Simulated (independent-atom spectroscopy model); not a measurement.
**X-ray reflectivity of Bi₂Se₃ / CoSi₂ / GaN**

Simulated: specular X-ray reflectivity by Parratt recursion with Névot-Croce roughness and Henke factors; no beam divergence or background; θ is the grazing angle of incidence, not 2θ. Photon energy 8047.8 eV; layers from the top.

```csv
layer,density (g/cm³),thickness (nm),roughness of its top (nm)
Bi₂Se₃,5.9,21.6,0.94
CoSi₂,4.77,2.5,0.82
GaN,6.15,substrate,0.16
```

```
θ (°)  log₁₀ R
 0.09    -0.02
 0.13    -0.04
 0.17    -0.05
 0.21    -0.07
 0.25    -0.10
 0.29    -0.18
 0.33    -0.94
 0.37    -0.98
 0.41    -1.65
 0.45    -1.55
 0.49    -1.77
 0.53    -2.34
 0.57    -2.38
 0.61    -2.27
 0.65    -2.51
 0.69    -3.09
 0.73    -3.08
 0.77    -2.87
 0.81    -3.03
 0.85    -3.60
 0.89    -3.87
 0.93    -3.46
 0.97    -3.48
 1.01    -3.92
 1.05    -4.76
 1.09    -4.12
 1.13    -3.94
 1.17    -4.21
 1.21    -5.18
 1.25    -4.95
 1.29    -4.45
 1.33    -4.52
 1.37    -5.13
 1.41    -6.31
 1.45    -5.01
 1.49    -4.86
 1.53    -5.18
 1.57    -6.16
 1.61    -5.61
 1.65    -5.24
 1.69    -5.33
 1.73    -5.77
 1.77    -5.98
 1.81    -5.62
 1.85    -5.54
 1.89    -5.73
 1.93    -6.00
 1.97    -5.91
 2.01    -5.79
 2.05    -5.84
```

The reflectivity stays below one half from 0.33° on. Away from its ends the grid shows 10 minima deeper than 0.02 in log₁₀ R, and log₁₀ R is -5.8 at 2.05°.
